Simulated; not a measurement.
One crystal and one scan (energy over volume and axial ratio) at two levels, PBE (plane waves to 420 eV, PAW, scalar-relativistic) and r2SCAN (plane waves to 500 eV, PAW, scalar-relativistic), each from its own relaxed cell and on its own mesh. The cell shown is that of PBE.

CoPdO2 (the delafossite PdCoO2, space group R-3m)

```
CELL_PARAMETERS angstrom
      1.43097     0.82617     5.94471
     -1.43097     0.82617     5.94471
      0.00000    -1.65234     5.94471
ATOMIC_POSITIONS crystal
  Pd 0.00000 0.00000 0.00000
  Co 0.50000 0.50000 0.50000
  O  0.11283 0.11283 0.11283
  O  0.88717 0.88717 0.88717
```

Grid over V/V₀ and (c/a)/(c/a)₀, subscript 0 meaning the relaxed cell; the conventional c axis lies along z; no internal relaxation.

E stands for the smeared free energy. CoPdO2 is run without spin polarisation and with no Hubbard U. CoPdO2 was placed on the delafossite prototype, the structure in which this metallic oxide is known, usually written PdCoO2. CoPdO2 was relaxed with its symmetry unable to fall. As the atoms are clamped, bonds stretch with the cell, which overstates energies and stresses. With partly filled bands, the response to shear is sensitive to the k mesh, so small differences along c/a are uncertain. Percentages come from the unrounded values. Both scans cover V/V₀ from 0.920 to 1.080 and (c/a)/(c/a)₀ from 0.920 to 1.080.

Results of PBE:

```
Quantity                                                                                      Value
--------------------------------------------------------------------------------------------  -----
Lattice constant a (Å)                                                                        2.862
Lattice constant c (Å)                                                                        17.83
Relaxed volume (Å³/atom)                                                                      10.54
Modulus against c/a change at fixed volume, (3/4V)·∂²E/∂(ln c/a)² (fit, atoms clamped) (GPa)    170
```

Q: What does r2SCAN give for the same quantities?

A: 
```json
[
 {"quantity": "Lattice constant a (Å)", "r2SCAN": "2.826", "PBE − r2SCAN": "+0.036 (+1.3 %)"},
 {"quantity": "Lattice constant c (Å)", "r2SCAN": "17.75", "PBE − r2SCAN": "+0.08 (+0.4 %)"},
 {"quantity": "Relaxed volume (Å³/atom)", "r2SCAN": "10.23", "PBE − r2SCAN": "+0.31 (+3.0 %)"},
 {"quantity": "Modulus against c/a change at fixed volume, (3/4V)·∂²E/∂(ln c/a)² (fit, atoms clamped) (GPa)", "r2SCAN": "206", "PBE − r2SCAN": "-36 (-17 %)"}
]
```

PBE gives the higher value for: lattice constant a; lattice constant c; relaxed volume. PBE gives the lower value for: modulus against c/a change at fixed volume.

(A scan under strain: stresses follow from slopes of the energy per volume, elastic moduli from its curvatures.)
